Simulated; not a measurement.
Property card for LiHg

LiHg:
```cif
data_HgLi
_chemical_formula_sum 'Li1 Hg1'
_space_group_name_H-M_alt 'Pm-3m'
_space_group_IT_number 221
_space_group_name_Hall '-P 4 2 3'
_cell_length_a 3.29486
_cell_length_b 3.29486
_cell_length_c 3.29486
_cell_angle_alpha 90.000
_cell_angle_beta 90.000
_cell_angle_gamma 90.000
loop_
_atom_site_label
_atom_site_type_symbol
_atom_site_symmetry_multiplicity
_atom_site_Wyckoff_symbol
_atom_site_fract_x
_atom_site_fract_y
_atom_site_fract_z
_atom_site_occupancy
Li1 Li 1 b 0.50000 0.50000 0.50000 1
Hg1 Hg 1 a 0.00000 0.00000 0.00000 1
```

Space group Pm-3m (No. 221), CsCl type; conventional cell a = 3.295 Å, b = 3.295 Å, c = 3.295 Å, α = 90.00°, β = 90.00°, γ = 90.00°.

Method: r²SCAN in a plane-wave PAW code. The cell and atoms are relaxed at this level. Other levels are named where they apply.

Cell and energy:

| Quantity | Value |
|---|---|
| Volume per atom | 17.88 Å³ |
| Density | 9.63 g/cm³ |
| Formation energy from the elements (no fitted shifts) | -0.37 eV/atom |

Electronic structure:

| Item | Result |
|---|---|
| Electronic character | metallic (no gap) |
| Density of states at the Fermi level | 0.30 states/eV per atom (mean over ±0.08 eV) |

The workflow started from a Materials Project entry (that database holds measured and hypothetical structures alike); the Crystallography Open Database files this formula in space group No. 221, but the cells were not matched. Whether it is the stable phase at ambient conditions was not checked. Symmetry was held in the r²SCAN relaxation; whether a distortion lowers the energy is not shown. The references are the lowest solids computed at this level, not always the standard phases. Spin–orbit coupling is left out wherever it is not named.

Potentials: the later of the program's two PAW sets.
